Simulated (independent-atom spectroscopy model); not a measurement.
# Zr₂Al: microprobe k-ratios

Material: Zr₂Al, density 5.635 g/cm³ (from a DFT-relaxed cell). k-ratios are calculated against notional pure-element standards by Monte Carlo with 8000 tracks; absorption is included, secondary fluorescence is not, and H to Be give no line.

Beam 5 keV at normal incidence, take-off angle 52.5°.

| line | mass share (%) | k-ratio | k / mass fraction | escaping fraction | mean depth (nm) |
| --- | --- | --- | --- | --- | --- |
| Zr Lα | 87.1 | 0.831 | 0.95 | 0.97 | 41 |
| Al Kα | 12.9 | 0.158 | 1.23 | 0.95 | 46 |

Run: 1.3 s of CPU time on 1 thread of Intel(R) Xeon(R) Processor @ 2.60GHz (shared host), peak memory 0.87 GiB. The time includes the standards where they had not yet been cached.
